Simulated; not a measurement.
**A vibration from a frozen displacement in HfO2**

The calculation used an electronic-structure code, DFT LDA, scalar-relativistic, plane waves, PAW. The runs took a 420 eV cutoff, a Γ-centred 6×6×8 mesh and Gaussian smearing (0.05 eV). Spin–orbit coupling is left out, which matters for the heavy elements here. No spin polarisation. Energies are free energies at this smearing, counted from the undisturbed cell; pressure is positive in compression.

Zero of the scan (relaxed at this level; this rutile-type form isn't the usual structure):

```yaml
crystal:
  lattice:
    - [4.78890, 0.00000, 0.00000]
    - [0.00000, 4.78890, 0.00000]
    - [0.00000, 0.00000, 3.18582]
  atoms:
    - { symbol: Hf, position: [0.00000, 0.00000, 0.00000] }
    - { symbol: Hf, position: [0.50000, 0.50000, 0.50000] }
    - { symbol: O, position: [0.19511, 0.80489, 0.50000] }
    - { symbol: O, position: [0.30489, 0.30489, 0.00000] }
    - { symbol: O, position: [0.69511, 0.69511, 0.00000] }
    - { symbol: O, position: [0.80489, 0.19511, 0.50000] }
```

Every Hf atom is moved by x along the Cartesian unit vector (1.000, 0.000, 0.000); the cell and all other atoms stay fixed. The cell's volume is 73.06 Å³; the moved atoms weigh 356.980 u together and the others 63.996 u. Some rows repeat others by symmetry and weren't run.

```
  x (Å)  ΔE (meV/cell) total force on the moved atoms along the move (eV/Å) pressure (GPa)
-0.3000         795.90                                                6.0010          8.2019
-0.2625         589.86                                                5.0000          6.2730
-0.2250         419.92                                                4.0762          4.6009
-0.1875         283.12                                                3.2328          3.1878
-0.1500         176.47                                                2.4684          2.0344
-0.1125          97.08                                                1.7768          1.1397
-0.0750          42.42                                                1.1470          0.5024
-0.0375          10.49                                                0.5616          0.1208
 0.0000           0.00                                                0.0000         -0.0060
 0.0375          10.49                                               -0.5616          0.1208
 0.0750          42.42                                               -1.1470          0.5024
 0.1125          97.08                                               -1.7768          1.1397
 0.1500         176.47                                               -2.4684          2.0344
 0.1875         283.12                                               -3.2328          3.1878
 0.2250         419.92                                               -4.0762          4.6009
 0.2625         589.86                                               -5.0000          6.2730
 0.3000         795.90                                               -6.0010          8.2019
```

**Question.** What frequency belongs to this motion?

**Answer.** The force constant is k = −dF/dx = 14.976 eV/Å², from the parabola through x = -0.0375, 0 and 0.0375. In every cell the moved atoms swing against the rest, so the mass is μ = m₁m₂/(m₁ + m₂) = 54.267 u, and ν̃ = 521.5 cm⁻¹ × √(|k|/μ) = 274 cm⁻¹. The pattern needn't be a normal mode: ν̃² is then a weighted mean of the squared nonzero frequencies at the zone centre of this cell, taken without macroscopic field, so it lies between the lowest and the highest of them.

**Question.** How far does the harmonic law reach?

**Answer.** At x = -0.300 Å, kx²/2 = 673.92 meV against the computed 795.90 meV (+18.1 %): the well stiffens in this direction at large amplitude.

**Question.** The pressure changes with x². What does that say about the frequency under compression?

**Answer.** With E = k(V)x²/2, k ∝ V^(−2γ) and x scaling with the cell as V^(1/3), P − P0 = −∂E/∂V = (2γ − 2/3) ΔE/V. At x = 0.0750 Å, V(P − P0) = 73.06 × 0.50839 / 160.2 eV = 231.83 meV and ΔE = 42.42 meV, so γ = 1/3 + V(P − P0)/(2ΔE) = 3.07. This is the Grüneisen parameter of the motion under uniform scaling of the cell: shrinking the cell evenly by 1 % in volume raises the frequency by about 3.07 %.

Cost: 9 runs of about 2.8 core-minutes in all, on Oxide Virtual Turin-like Processor (Zen 5) (shared hosts).